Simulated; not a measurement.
Here is the system:

TiCdO3 (space group R-3)

```
TiCdO3
1.0
    2.59070     1.49574     4.86991
   -2.59070     1.49574     4.86991
    0.00000    -2.99149     4.86991
Ti Cd O
2 2 6
Cartesian
  0.00000   0.00000  12.42460
  0.00000   0.00000   2.18513
  0.00000   0.00000   9.30245
  0.00000   0.00000   5.30727
  0.94233   1.74572   6.21709
 -0.94233  -1.74572   8.39264
 -1.98300  -0.05678   6.21709
  1.98300   0.05678   8.39264
  1.04068  -1.68894   6.21709
 -1.04068   1.68894   8.39264
```

The atoms are displaced by Q × the pattern below (from a DFPT mode at Γ, largest move 1; Q in Å), at fixed cell. It is one choice among 2 degenerate patterns.

```
atom       x       y       z
----  ------  ------  ------
Ti1   -0.088   0.433   0.000
Ti2   -0.088   0.433   0.000
Cd3    0.071   0.009   0.000
Cd4    0.071   0.009   0.000
O5    -0.118  -0.490   0.086
O6    -0.118  -0.490   0.086
O7    -0.093  -0.402   0.797
O8    -0.093  -0.402   0.797
O9    -0.029  -0.468  -0.883
O10   -0.029  -0.468  -0.883
```

Method: LDA (plane waves to 420 eV, PAW, scalar-relativistic). k mesh 8×8×8 (Γ-centred), Fermi-Dirac smearing 0.05 eV. Energies are smeared free energies. TiCdO3 is run without spin polarisation. TiCdO3 was relaxed with its symmetry unable to fall. The zero of ΔE is the undisplaced structure.

The scan covers Q from -0.280 to 0.280 Å in 13 points.

Task: Is this a single well or a double well?

Result: A single well with its minimum at or next to zero displacement.

Task: Which space group does the distorted structure have?

Result: P1 (No. 1), lowered from R-3.

Task: Is the energy the same for equal positive and negative displacements?

Result: Even: the same for both signs.

Task: What is the energy change at Q = 0.280 Å?

Result: 1089 meV/cell.

Task: What harmonic wavenumber does the curvature at Q = 0 give?

Result: 284 cm⁻¹.

(A displaced cell: forces are minus the slopes of the energy, force constants its curvatures, and phonons follow from these.)
